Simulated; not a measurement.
Al₂Ru (MoSi2 type, I4/mmm) at seven volumes, DFT-r²SCAN with PAW potentials, shape and atoms relaxed at each. One row is withheld.

```
V (Å³/atom)  P (GPa)
-----------  -------
12.483         21.20
12.894         12.98
13.306             ?
13.717          0.00
14.129         -5.08
14.540         -9.39
14.952        -13.05
```

Q: Fit the shown pressures and predict the withheld one.

A: P = (3/2)B₀(x^(7/2) − x^(5/2))[1 + (3/4)(B′ − 4)(x − 1)] with x = (V₀/V)^(2/3). Least squares on the six rows gives V₀ = 13.717 Å³/atom, B₀ = 183 GPa, B′ = 4.38. At V = 13.306, x = 1.0205 and P = 5.95 GPa. The run itself gave 5.96 GPa.

The workflow started from a Materials Project entry (that database holds measured and hypothetical structures alike); the Crystallography Open Database copy checked does not list it. Its standing as an ambient phase is unchecked. The cell was relaxed with r²SCAN under the symmetry of its start; of distortions, only those at the zone centre were tested. No spin polarisation was allowed.

Potentials: the later of the program's two PAW sets.
